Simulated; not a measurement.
### Question
Each is relaxed and computed with r²SCAN (plane waves, PAW). Which is the only one with a gap?
(A) Bi2Te2Se, R-3m (Bi on 6c, Te on 6c, Se on 3a)
(B) BiB, rock salt
(C) Ti2C, R-3m (Ti on 6c, C on 3b)
(D) Y2GeRh3, R-3m (Y on 6c, Ge on 3a, Rh on 9d)

### Answer
A, Bi2Te2Se, R-3m (Bi on 6c, Te on 6c, Se on 3a). Bi2Te2Se: gap 0.73 eV (direct); Ti2C: metal; BiB: metal; Y2GeRh3: metal. Constructed cells (a structure type filled with these elements, in neither database checked): BiB, rock salt. Standing as an ambient phase not checked: Bi2Te2Se, R-3m (Bi on 6c, Te on 6c, Se on 3a); Ti2C, R-3m (Ti on 6c, C on 3b); Y2GeRh3, R-3m (Y on 6c, Ge on 3a, Rh on 9d). Weakly bound layers, chains or molecules computed without a dispersion correction, so cells and soft constants are ill determined: Bi2Te2Se, R-3m (Bi on 6c, Te on 6c, Se on 3a). All cells were relaxed under the symmetry of their starts (and spin orders); stability against distortions was not tested throughout. Rows with no word on spin ran without spin polarisation. Scalar-relativistic: spin–orbit coupling is off unless named, which matters more the heavier the elements.

Potentials: the later of the program's two PAW sets.
